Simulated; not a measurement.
BeS:
```cif
data_Be3S3
_chemical_formula_sum 'Be3 S3'
_space_group_name_H-M_alt 'P 1'
_space_group_IT_number 1
_cell_length_a 3.39886
_cell_length_b 3.39886
_cell_length_c 7.67234
_cell_angle_alpha 90.000
_cell_angle_beta 90.000
_cell_angle_gamma 120.000
loop_
_space_group_symop_operation_xyz
  'x, y, z'
loop_
_atom_site_label
_atom_site_type_symbol
_atom_site_fract_x
_atom_site_fract_y
_atom_site_fract_z
_atom_site_occupancy
Be1 Be 0.50000 0.00000 0.00000 1
Be2 Be 0.00000 0.50000 0.33333 1
Be3 Be 0.50000 0.50000 0.66667 1
S1 S 0.50000 0.00000 0.50000 1
S2 S 0.00000 0.50000 0.83333 1
S3 S 0.50000 0.50000 0.16667 1
```

Relaxed with LDA.

Question: Decompose the optical modes at the zone centre into irreducible representations, and say which are infrared and Raman allowed.

Answer: Point group 622: Γ_opt = A2 + 2B1 + 2B2 + 3E1 + 2E2. Infrared: A2, E1. Raman: E1, E2.

Question: Assign frequencies (DFPT, LDA in a plane-wave PAW code; without the LO–TO term).

Answer: E1 199, B2 201, B1 212, B1 326, E2 334, E1 421, A2 507, E1 532, B2 552, E2 641 cm⁻¹.

Subscripts of B labels follow the axes of the standard setting.

Space group P6_422. The start of the workflow was typed in or built on a structure type; neither database checked (COD, Materials Project) lists it. COD files the formula under space group No. 216. Its standing as an ambient phase is unchecked. The cell was relaxed with LDA under the symmetry of its start; whether a distortion lowers the energy is not shown.

Potentials: the earlier of the program's two PAW sets. The files were generated under PBE; for other functionals the program regenerates the frozen cores, and for LDA and PBEsol the local potential too.
